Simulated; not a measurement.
The relaxed structure here is a generated cell of Bi2Se3: the first start was made by a random draw of sites in a space group, and the end was not matched to a known phase here, so it may be hypothetical. Known forms of Bi2Se3 include space group No. 166.

A relaxed structure of Bi2Se3. Method: r2SCAN (plane waves to 500 eV, PAW, scalar-relativistic).

```xyz
5
Lattice="5.7997 0.0000 0.0000 0.0000 5.7997 0.0000 0.0000 0.0000 5.3276" Properties=species:S:1:pos:R:3 pbc="T T T"
Bi     0.0000     2.8998     0.0000
Bi     2.8998     0.0000     0.0000
Se     2.8998     2.8998     0.0000
Se     0.0000     0.0000     0.0000
Se     0.0000     0.0000     2.6638
```

### Question
Determine the symmetry and give the standard cell with its independent sites.

### Answer
Space group P4/mmm (No. 123); a = 5.800 Å, b = 5.800 Å, c = 5.328 Å, α = 90.00°, β = 90.00°, γ = 90.00°

```json
[
 {"atom": "Bi", "site": "2f", "symmetry": "mmm.", "x": "0.0000", "y": "0.5000", "z": "0.0000"},
 {"atom": "Se", "site": "1c", "symmetry": "4/mmm", "x": "0.5000", "y": "0.5000", "z": "0.0000"},
 {"atom": "Se", "site": "1a", "symmetry": "4/mmm", "x": "0.0000", "y": "0.0000", "z": "0.0000"},
 {"atom": "Se", "site": "1b", "symmetry": "4/mmm", "x": "0.0000", "y": "0.0000", "z": "0.5000"}
]
```

### Question
Give the shortest distances between elements (the closest pairs, up to four, under 3.6 Å).

### Answer
Se–Se 2.66 Å; Bi–Se 2.90 Å.

The volume per atom is 35.84 Å³ and the band gap comes out as zero (metallic). The density of states at the Fermi level comes out as about 0.52 states/eV/atom (0.05 eV Fermi–Dirac broadening, 8×8×9 k-mesh) and the magnetic moment is net 0.25 μB/atom, ferromagnetic.

Spin state reached: ferromagnetic (net 0.25 μB/atom); other spin orders were not run from this start.

The run could not lose the symmetry of its start: the end is stationary, and may be a saddle point rather than a minimum.

All atoms sit on sites fixed by symmetry, so only the cell could relax.
